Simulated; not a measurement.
### Question
Zr3O in space group R-3c (No. 167; Zr on 18e, O on 6b) is relaxed with plane-wave PAW PBE. What lattice parameters of the conventional cell result?

### Answer
a = 5.659 Å, c = 15.629 Å.

### Question
Give the free coordinates with the occupied sites.

### Answer
In one choice of origin and axes:

```tsv
atom	site	symmetry	x	y	z
Zr	18e	.2	0.3411	0.3411	0.7500
O	6b	-3.	0.0000	0.0000	0.0000
```

### Question
Is it a metal or does it have a gap at this level?

### Answer
No gap at this level.

The workflow started from a Materials Project entry (that database holds measured and hypothetical structures alike); the Crystallography Open Database files this formula in space group No. 167, but the cells were not matched. Whether it is the stable phase at ambient conditions was not checked. The cell was relaxed with PBE under the symmetry of its start; whether a distortion lowers the energy is not shown. The run is not spin-polarised. Scalar-relativistic: spin–orbit coupling is off unless named, which matters more the heavier the elements.

Potentials: the later of the program's two PAW sets.
